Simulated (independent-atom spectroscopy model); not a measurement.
# Angle-resolved photoemission from 5.5 nm In₂O₃ on MgO

Calculated: angle-resolved photoelectron peak ratio of a uniform film on a substrate, with effective attenuation lengths from TPP-2M inelastic mean free paths (nominal band gaps) corrected for elastic scattering by the single-scattering albedo, Dirac-Hartree-Slater cross sections, magic-angle geometry in the dipole approximation. Angles are from the surface normal. Film In₂O₃ (6.55 g/cm³) on MgO (3.58 g/cm³), photon energy 5414.7 eV, peaks In 2p3/2 (film) and Mg 1s (substrate).

Attenuation lengths: 2.39 nm for the film peak in the film, 5.21 nm for the substrate peak in the film and 7.19 nm in the substrate.

The ratio is R = R∞·[1 − exp(−d/(L_f cos θ))]/exp(−d/(L_s cos θ)), with L_f and L_s the first two lengths and R∞ = 1.929 the ratio of the bulk signals, which holds the third.

| emission angle (°) | film/substrate ratio |
| --- | --- |
| 0 | 4.99 |
| 10 | 5.09 |
| 20 | 5.42 |
| 30 | 6.07 |
| 40 | 7.27 |
| 45 | 8.25 |
| 50 | 9.69 |
| 55 | 11.9 |
